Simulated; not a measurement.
According to plane-wave PAW PBE, TeMo in the CsCl type structure (Pm-3m) relaxes to a = 3.335 Å. Its formation energy from the elements is 0.35 eV/atom, with no fitted shifts.

Electronic character: metallic (no gap). Gap from PBE with spin–orbit coupling: none (metallic).

The bulk modulus is 155 GPa.

The start of the workflow was typed in or built on a structure type; neither database checked (COD, Materials Project) lists it. Whether it is the stable phase at ambient conditions was not checked. The cell was relaxed with PBE under the symmetry of its start; whether a distortion lowers the energy is not shown. No spin polarisation was allowed. Its formation energy is positive at this level, so the cell may be metastable or incomplete. The references are the lowest solids computed at this level, not always the standard phases. Spin–orbit coupling is left out wherever it is not named.

Potentials: the earlier of the program's two PAW sets.
